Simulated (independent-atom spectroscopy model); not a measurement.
LuNiGe: neutron scattering length density

Material: LuNiGe, density 10.25 g/cm³ (from a DFT-relaxed cell). Computed from tabulated neutron scattering lengths and cross sections; absorption goes as the wavelength, and magnetic scattering is left out. The compound holds a resonant absorber, so the scattering length and the 1/v rule are uncertain.

Wavelength 2.5 Å.

* Scattering length density: 5.18 × 10⁻⁶ Å⁻²
* Critical q: 0.0161 Å⁻¹
* Absorption coefficient: 2.26 cm⁻¹
* Incoherent coefficient: 0.123 cm⁻¹
* N × coherent cross section (no crystal structure): 0.569 cm⁻¹
* 1/e length, absorption and incoherent: 4.20 mm
* X-ray scattering length density at Cu Kα (rₑNΣf₁, Henke): 68.2 × 10⁻⁶ Å⁻²
